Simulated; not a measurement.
Electric field gradients in Ta2O5

Computed with an electronic-structure code, DFT LDA, scalar-relativistic, plane waves, PAW. Cutoff 420 eV, 8×8×4 k-points (Γ-centred), fixed occupations. No spin polarisation.

Equilibrium structure at this level:
```
Ta O
1.0
     3.81003    0.00000   -0.02895
     0.00000    3.83708    0.00000
    -1.85328    0.00000    6.47414
Ta O
2 5
Direct
  0.64627 0.00000 0.79239
  0.35373 0.00000 0.20761
  0.65062 0.50000 0.80054
  0.34938 0.50000 0.19946
  0.18548 0.00000 0.87074
  0.81452 0.00000 0.12926
  0.50000 0.00000 0.50000
```

Spin–orbit coupling is left out, which matters for gradients at heavy nuclei.

Give V_zz (10²¹ V/m²) and the asymmetry η at each distinct site.

Answers

```
       atom V_zz     η
Ta (atom 1)  -43.27  0.09
 O (atom 3)  -0.377  0.31
 O (atom 5)   -4.94  0.44
 O (atom 7)   -4.19  0.25
```

Whether Ta2O5 exists in this form wasn't checked.

Cost: 1 run of about 0.17 core-minutes, on Oxide Virtual Turin-like Processor (Zen 5) (shared hosts).